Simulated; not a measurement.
**Question.** Write an input for a single-point calculation of AcTe with PBEsol (scalar-relativistic), a cutoff of 600 eV (density cutoff 5 times that), a Γ-centred 4×4×4 mesh and Gaussian smearing of 0.05 eV, without spin polarisation. Forces, stress and eigenvalues are wanted. The structure:
```
Ac Te
1.0
     2.3591882297   -6.2342392613    0.0000000000
     2.3591882297    6.2342392613    0.0000000000
     0.0000000000    0.0000000000    4.6493007716
Ac Te
2 2
Direct
  0.8547500000 0.1452500000 0.2500000000
  0.1452500000 0.8547500000 0.7500000000
  0.5640000000 0.4360000000 0.2500000000
  0.4360000000 0.5640000000 0.7500000000
```

**Answer.** 
```yaml
crystal:
  lattice:
    - [2.3591882297, -6.2342392613, 0.0]
    - [2.3591882297, 6.2342392613, 0.0]
    - [0.0, 0.0, 4.6493007716]
  atoms:
    - { symbol: Ac, position: [0.85475, 0.14525, 0.25] }
    - { symbol: Ac, position: [0.14525, 0.85475, 0.75] }
    - { symbol: Te, position: [0.564, 0.436, 0.25] }
    - { symbol: Te, position: [0.436, 0.564, 0.75] }
basis:
  ecutwfc: 600
  ecutrho_ratio: 5
kpoints:
  mp_grid: { grid: [4, 4, 4] }
hamiltonian:
  xc: pbesol
scf:
  occupations: { method: gaussian, width: 0.05 }
output:
  forces: true
  stress: true
  eigenvalues: true
```

Run as written, it has 74 valence electrons, 4567 plane waves at Γ, 8 symmetry operations and 21 irreducible k-points; it took 8 SCF iterations in all. 

This is a trial structure made by placing the elements on a prototype's sites, so it needn't be the stable form.

The PBEsol single point behind this (4 atoms in its input) took 5.9 s of wall time on 4 threads (processor not recorded). The program was a development build.
